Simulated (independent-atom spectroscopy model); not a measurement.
# X-ray reflectivity of Sn / ZrO₂ / Al₂O₃ / AlAs / GaAs

Simulated: specular X-ray reflectivity by Parratt recursion with Névot-Croce roughness and Henke factors; no beam divergence or background; θ is the grazing angle of incidence, not 2θ. Photon energy 8047.8 eV; layers from the top.

```
layer  density (g/cm³)  thickness (nm)  roughness of its top (nm)
   Sn             7.13            17.3                       0.78
 ZrO₂              5.6              11                       0.55
Al₂O₃             3.41            15.1                       0.31
 AlAs             3.61            12.8                       0.26
 GaAs             5.32       substrate                       0.66
```

```
θ (°)  log₁₀ R
 0.07    -0.02
 0.09    -0.03
 0.11    -0.03
 0.13    -0.04
 0.15    -0.05
 0.17    -0.05
 0.19    -0.06
 0.21    -0.07
 0.23    -0.08
 0.25    -0.10
 0.27    -0.11
 0.29    -0.14
 0.31    -0.18
 0.33    -0.23
 0.35    -0.35
 0.37    -0.59
 0.39    -0.70
 0.41    -0.95
 0.43    -1.15
 0.45    -1.49
 0.47    -1.76
 0.49    -1.41
 0.51    -1.43
 0.53    -1.61
 0.55    -1.69
 0.57    -1.91
 0.59    -2.46
 0.61    -2.25
 0.63    -2.05
 0.65    -2.23
 0.67    -2.49
 0.69    -2.46
 0.71    -2.57
 0.73    -2.71
 0.75    -2.46
 0.77    -2.35
 0.79    -2.53
 0.81    -2.89
 0.83    -3.07
 0.85    -3.32
```

The reflectivity stays below one half from 0.35° on. Away from its ends the grid shows 4 minima deeper than 0.02 in log₁₀ R, and log₁₀ R is -3.3 at 0.85°. Above the critical angle this step would barely resolve the fastest fringes.
